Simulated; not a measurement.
# LaSiNiO: settings compared

Input:

```yaml
crystal:
  lattice:
    - [4.05765, -0.039999, 0.109989]
    - [-0.039999, 4.083457, -0.003041]
    - [0.22019, -0.006087, 8.047547]
  atoms:
    - { symbol: La, position: [0.226386, 0.261827, 0.175056] }
    - { symbol: La, position: [0.738254, 0.739665, 0.853402] }
    - { symbol: Ni, position: [0.721962, 0.23784, 0.500261] }
    - { symbol: Ni, position: [0.275567, 0.738324, 0.511983] }
    - { symbol: O, position: [0.756671, 0.253219, 0.007401] }
    - { symbol: O, position: [0.283791, 0.730696, 0.004891] }
    - { symbol: Si, position: [0.24613, 0.235648, 0.62953] }
    - { symbol: Si, position: [0.742894, 0.721955, 0.390799] }
kpoints:
  mp_grid: { grid: [5, 5, 3], shift: [0.5, 0.0, 0.0] }
magnetization:
  spin_polarized: true
scf:
  occupations: { method: fermi_dirac }
hamiltonian:
  pseudopotentials: { kind: paw }
  xc: r2scan
  hubbard:
    projectors: all-electron-ortho-atomic
    sites: [{ species: Ni, l: d, u_eff: 4.8 }]
basis:
  ecutwfc: 500
output:
  forces: true
  stress: true
  eigenvalues: true
  write_density: true
  write_potential: true
  elf: true
  volumetric_format: npy
```

Run with:

```bash
dft run input.yaml --threads 1 --pin off --max-ram 2560MiB --backend cpu --events-out ev --progress --plain --runs-dir out
```

Origin of the cell: a cell with some sites substituted, so it need not be a known compound.

The smearing width isn't typed, so it takes its default of 0.1 eV.

Output of this run (shortened):

```
La: projections on atomic orbitals take those of the free atom [Kr 4d10] 4f0 5s2 5p6 5d1 6s2, of charge +0.00 (hamiltonian.pseudopotentials.projection_atoms); the dataset's partial waves leav […]
Ni: projections on atomic orbitals take those of the free atom [Ne] 3s2 3p6 3d8 4s2, of charge +0.00 (hamiltonian.pseudopotentials.projection_atoms); the dataset's partial waves leave at most […]
O: projections on atomic orbitals take those of the free atom [He] 2s2 2p4, of charge +0.00 (hamiltonian.pseudopotentials.projection_atoms); the dataset's partial waves leave at most 1.9e-8 o […]
Si: projections on atomic orbitals take those of the free atom [Ne] 3s2 3p2, of charge +0.00 (hamiltonian.pseudopotentials.projection_atoms); the dataset's partial waves leave at most 6.1e-8 […]
band count auto-derived: 49 (N_el = 78.0; filled up to band 39; 47 by the electrons, moments and atoms)
Pseudopotentials: kind: paw
Pseudopotential: La, paw, valence charge 11, recommended cutoff 500 eV (meta_gga), La.paw
Pseudopotential: Ni, paw, valence charge 18, recommended cutoff 500 eV (meta_gga), Ni.paw
Pseudopotential: O, paw, valence charge 6, recommended cutoff 500 eV (meta_gga), O.paw
Pseudopotential: Si, paw, valence charge 4, recommended cutoff 500 eV (meta_gga), Si.paw
Functional definition: r2SCAN
[… 20 lines left out …]
Initial density: superposition of atomic densities (chi_scale 0.1, normalization cell, long waves kept (reshape's long-wave potential 0.87 eV rms))
Functional: x = r2scan, c = r2scan; τ floored in thin density (d = 2e-4 eV/Å³)
SCF iter   1: F=—  HF=-26654.994761 eV  Δρ=1.29e-1  dr2=2.33e2  dr2_τ=6.14e-1  dr2_m=0.00e0  M=0.000 μB ∫|m|=0.000 μB  defer=17
SCF iter   2: F=—  HF=-26642.436752 eV  Δρ=3.54e-2  dr2=1.38e1  dr2_τ=6.74e-1  dr2_m=0.00e0  M=0.000 μB ∫|m|=0.000 μB  defer=53
SCF iter   3: F=—  HF=-26640.667885 eV  Δρ=1.86e-2  dr2=8.75e0  dr2_τ=1.51e-2  dr2_m=0.00e0  M=0.000 μB ∫|m|=0.000 μB  defer=92
SCF iter   4: F=—  HF=-26639.858934 eV  Δρ=2.95e-2  dr2=3.66e0  dr2_τ=2.80e-2  dr2_m=0.00e0  M=0.000 μB ∫|m|=0.000 μB  defer=70
SCF iter   5: F=—  HF=-26639.496959 eV  Δρ=9.66e-3  dr2=1.02e0  dr2_τ=5.26e-3  dr2_m=0.00e0  M=0.000 μB ∫|m|=0.000 μB  defer=68
[… 11 lines left out …]
SCF iter  17: F=—  HF=-26639.920723 eV  Δρ=2.36e-4  dr2=2.29e-4  dr2_τ=1.73e-7  dr2_m=0.00e0  M=0.000 μB ∫|m|=0.000 μB  defer=46
SCF iter  18: F=—  HF=-26639.920701 eV  Δρ=3.68e-5  dr2=6.11e-6  dr2_τ=1.30e-7  dr2_m=0.00e0  M=0.000 μB ∫|m|=0.000 μB  defer=46
SCF iter  19: F=—  HF=-26639.920701 eV  Δρ=3.04e-5  dr2=3.26e-6  dr2_τ=1.22e-8  dr2_m=0.00e0  M=0.000 μB ∫|m|=0.000 μB  defer=46
SCF iter  20: F=—  HF=-26639.920701 eV  Δρ=1.64e-5  dr2=1.45e-6  dr2_τ=2.94e-9  dr2_m=0.00e0  M=0.000 μB ∫|m|=0.000 μB  defer=46
SCF iter  21: F=-26639.920701 eV  HF=-26639.920701 eV  Δρ=3.83e-6  dr2=7.89e-8  dr2_τ=3.76e-10  dr2_m=0.00e0  M=0.000 μB ∫|m|=0.000 μB
SCF 1 converged in 21 iterations: F = -26639.920701 eV  dr2 = 7.89e-8
SCF converged after 21 iterations
Magnetization: 0.0000 μB (39.0000 up, 39.0000 down)
Absolute magnetization: 0.0000 μB (∫|ρ↑−ρ↓|)
Spin contamination: 0.0000 ħ² per cell (⟨S²⟩ above its minimum at these occupations)
Per-site moments (μB) at R_I (Å): [(0.0, 0.972139), (0.0, 0.888994), (0.0, 0.884191), (0.0, 0.861157), (0.0, 0.968574), (0.0, 0.888994), (0.0, 0.884191), (0.0, 0.861157)]
Free energy (F): -26639.920701 eV
Harris-Foulkes:  -26639.920701 eV  (|F-HF|=3.06e-8)
Internal energy: -26639.830155 eV  (E = F + TS)
E sigma→0 (E₀):  -26639.875428 eV
Entropy (-TS):   -0.090546 eV (-11.318 meV/atom)
Fermi energy:    11.415604 eV
--- Per-component energies (eV) ---
  E_band       = -850.425743
  E_kinetic    = 1399.462766
  E_local      = -12365.446613  (includes V_loc(G=0)·N_el)
  E_nonlocal   = 1632.056299
  E_hartree    = 5347.868977
  E_xc         = -676.077155
  E_vxc        = -872.984742  (∫ρ·V_xc dr)
  E_hubbard    = 4.080439  (on-site DFT+U / exact-exchange correction)
  E_vhub       = -35.310803  (the Hubbard potential's part of the band-sum identity)
  E_paw        = -15539.306785  (= ΣΔE_a)
  E_vpaw       = -1356.291911  (= ΣTr[D̂ρ^β])
  E_aug_tail   = 0.002525  (compensation charges beyond the density's cutoff)
  E_vtau       = 52.344952  (kinetic-family band-sum trace: ∫τ·v_τ [+ j·A + Jᵃ·Aᵃ] dr)
  E_ewald      = -6441.790748
[… 9 lines left out …]
  atom   5  O     -0.012512    -0.378817     0.434457
  atom   6  O     -1.639561     0.508124     0.830457
  atom   7  Si    -0.953590     0.100015    -0.397124
  atom   8  Si     1.367813     0.868370    -0.123698
  max |Σ_I F_I| component: 2.05e-5 eV/Å
--- Stress (GPa, compression-positive) ---
        4.970211       0.465325      -5.826880
        0.465325       2.422787      -0.861789
       -5.826878      -0.861789       3.353028
  P = ⅓ Tr σ = 3.5820 GPa (35.820 kbar)
Occupation matrices written to <dir>
```

The same input was run again with these changes:

1. `kpoints.mp_grid.shift` [0.5, 0.0, 0.0] → [0.5, 0.5, 0.5]; `basis.ecutwfc` 500 → "350 eV"
2. `crystal.symmetry` default → { detect: false }; `scf.mixing.preconditioner` default → none
3. `kpoints.mp_grid.grid` [5, 5, 3] → [6, 6, 4]
4. `magnetization` { spin_polarized: true } → { spin_polarized: true } (starts: ferro); `hamiltonian.xc` r2scan → pbe; typed moments: La1 2, La2 2, Ni3 3, Ni4 2, O5 3, O6 2, Si7 1, Si8 2

```json
{"run": "base", "end": "converged", "SCF iterations": "21", "P (GPa)": "3.58", "max force component (eV/Å)": "2.327", "moment (μB)": "0.00", "ΔE(σ→0) (meV/atom)": "0"}
{"run": "1", "end": "converged", "SCF iterations": "24", "P (GPa)": "3.72", "max force component (eV/Å)": "2.292", "moment (μB)": "0.00", "ΔE(σ→0) (meV/atom)": "22.95"}
{"run": "2", "end": "converged", "SCF iterations": "26", "P (GPa)": "3.58", "max force component (eV/Å)": "2.327", "moment (μB)": "0.00", "ΔE(σ→0) (meV/atom)": "0.00"}
{"run": "3", "end": "cut by time", "SCF iterations": "16", "P (GPa)": "–", "max force component (eV/Å)": "–", "moment (μB)": "–", "ΔE(σ→0) (meV/atom)": "–"}
{"run": "4", "end": "cut by time", "SCF iterations": "26", "P (GPa)": "–", "max force component (eV/Å)": "–", "moment (μB)": "–", "ΔE(σ→0) (meV/atom)": "–"}
```

Energies are compared only where functional, datasets, charge and starting cell are the same.

Not properties of the system: run 1 (too coarse or loose: `basis.ecutwfc` = "350 eV").

Caveats of the base run: no moments, though an odd count or open d shells may carry them; no spin-orbit coupling, though heavy elements are present; spin is on but no moment was typed; the k mesh is coarse if the cell is a metal.

Run 1: the cutoff lies below the datasets' advice.

The base run ran for 360 s of wall time on 1 CPU thread(s) of a shared host, from the program's own first density.
